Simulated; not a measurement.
V₂F: how the result moves with the method

System: V₂F in a generated model structure, strained or displaced out of its symmetry, 3 atoms, 11.54 Å³ an atom.

```xyz
3
Lattice="2.8693 0.0270 -0.0200 -1.4112 2.5736 0.0564 -0.0326 0.0876 4.6658" Properties=species:S:1:pos:R:3 pbc="T T T"
F     0.3247    2.5062    3.7648
V     0.2858    4.2482    5.0088
V     1.7972    3.4938    7.2627
```

DFT with all electrons, full-potential LAPW; PBE, scalar-relativistic, point nuclei, basis target 0.025 meV an atom. Sampling: 3×3×2 (shift 0.0, 0.0, 0.5) k-points, Fermi–Dirac smearing of 0.15 eV. Collinear spin, started from 0, 3, 3 μB on the atoms as listed. The k mesh is very coarse, so the numbers hold for this mesh alone. A lower state of the open shells, or another order of moments, may exist. Atoms are numbered as listed.

Predict forces, stress and pressure. Where do the moments end?


```
atom  Fx (eV/Å)  Fy (eV/Å)  Fz (eV/Å)
  F1      0.072     -0.023      0.128
  V2      0.254     -0.381      3.318
  V3     -0.326      0.404     -3.445
```

Pressure 11.51 GPa; stress xx yy zz yz xz xy (GPa, compression positive): 13.12 11.17 10.23 -3.15 5.73 -3.46.

Absolute spin moment 0.00 μB a cell, net 0.00.

Switch to Dirac core shells (V 2p), geometry and mesh held. What moves?

The pressure stays at 11.51 GPa, and the forces stay within 0.001 eV/Å. Absolute spin moment 0.00 μB a cell, net 0.00.

Timing: of two timed runs behind this (PBE single point; inputs of 3 atoms), the shorter needed 3.3 min of wall time and the longer 6.6 min, on one thread (processor not recorded). Launch command: `dft run in.yaml --backend cpu --pin off --plain --threads 1 --events-out e.ndjson --runs-dir o`. The hosts were shared, and the program was a development build.
